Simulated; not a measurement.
TePb in a wurtzite-type cell (space group P6_3mc, No. 186) at seven volumes. At the four smallest the Pb–Te layers are flat, which makes the structure P6_3/mmc (No. 194; Pb on 2c, Te on 2d) within the relaxation's accuracy; at the three largest they buckle. Settings:, PBE (plane waves, PAW), shape and atoms relaxed at each. One row is withheld.

```tsv
V (Å³/atom)	P (GPa)	gap on the k-mesh (eV)
39.944	3.33	1.01
41.261	2.02	1.06
42.578	0.90	1.10
43.895	-0.04	1.16
45.212	-0.69	1.26
46.528	-1.13	1.42
47.845	?	?
```

Question: Fit the shown pressures and predict the withheld one.

Answer: P = (3/2)B₀(x^(7/2) − x^(5/2))[1 + (3/4)(B′ − 4)(x − 1)] with x = (V₀/V)^(2/3). Least squares on the six rows gives V₀ = 43.917 Å³/atom, B₀ = 25.1 GPa, B′ = 7.41. At V = 47.845, x = 0.9445 and P = -1.55 GPa. The run itself gave -1.40 GPa. The fit spans both flat and buckled layers, so its B₀ and B′ don't describe either structure alone.

Question: Do the same for the gap.

Answer: A parabola in y = ln(V/V₀) gives E_g = 1.17 + (3.1)y + (16)y² eV; at y = 0.0857 that is 1.56 eV. The run gave 1.54 eV.

A made-up cell: these elements were put on the sites of a structure type; neither database checked (COD, Materials Project) lists it. It is not the phase usual at ambient conditions (space group No. 225). The cell was relaxed with PBE under the symmetry of its start; whether a distortion that breaks this symmetry lowers the energy is not shown. Spin–orbit coupling is left out wherever it is not named.

Potentials: the later of the program's two PAW sets.
